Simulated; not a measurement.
## InO5 and its competing phases

Theory: DFT PBE, scalar-relativistic, plane waves, PAW. All cells share a 420 eV cutoff and Γ-centred k meshes spaced at most about 0.3 Å⁻¹ (about 0.25 or finer for metals, 2π included). Spin is collinear in cells that carry moments; the others ran without spin or lost their moments.

Energies over the elements count from the elements' standard structures at the same level (O₂ as a molecule), with no fitted energy shifts.

Temperature and zero-point effects are left out. Another magnetic order may lie lower.

The competitors are the elements and 2 reference phases of this chemical system (from databases or known types: In2O3, InO2), relaxed at the same level; other known phases may be missing.

The candidate was reached from: random cell.

```xyz
6
Lattice="0.0000 3.9114 3.9114 3.9114 0.0000 3.9114 3.9114 3.9114 0.0000" Properties=species:S:1:pos:R:3 pbc="T T T"
In    3.9114    3.9114    3.9114
O     2.7070    5.1159    5.1159
O     5.1159    2.7070    5.1159
O     5.1159    5.1159    2.7070
O     2.7070    2.7070    2.7070
O     0.0000    0.0000    0.0000
```

Task: Into what would it decompose?

Result: Its formation energy is 1.177 eV/atom. The lowest competing mixture at this composition is this:

| phase | space group | source | share of atoms | ΔE_f (eV/atom) |
| --- | --- | --- | --- | --- |
| O₂ gas | - | element | 0.5833 | 0.000 |
| In2O3 | Ia-3 (No. 206) | Materials Project | 0.4167 | -1.556 |

The mixture lies at -0.648 eV/atom, and the candidate lies 1.83 eV/atom above it. The candidate matches no cell in the subsets of the Crystallography Open Database and the Materials Project at hand. Such a cell could exist only far from equilibrium. It carries parallel moments up to 1.3 μB.
